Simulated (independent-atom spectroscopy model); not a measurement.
Simulated ion backscattering from a thin film (Rutherford cross sections with L'Ecuyer screening, mean atomic weights, no energy loss or resonances); ideal resolution, and atoms about as light as the ion give no peak. Conditions: 2 MeV ⁴He ions, scattering angle 165°.

Question: Which composition gives this spectrum?

```
energy (keV)  relative intensity
         862                38.3
        1335                52.1
        1501                91.0
        1663               100.0
```

In this model the signal per atom, relative to the largest, is 0.0547 for the peak at 862, 0.260 for the peak at 1335, 0.455 for the peak at 1501, 1.00 for the peak at 1663.

A. KRbMnF₆
B. K₃RbMn₂F₁₂
C. K₂RbMn₂F₇
D. KRb₂MnF₆

Answer: C. Assignments: 862 F, 1335 K, 1501 Mn, 1663 Rb. Intensity over signal per atom gives F 38.3/0.0547 ≈ 700, K 52.1/0.260 ≈ 200, Mn 91.0/0.455 ≈ 200, Rb 100.0/1.00 ≈ 100, in the ratio 7 : 2 : 2 : 1.
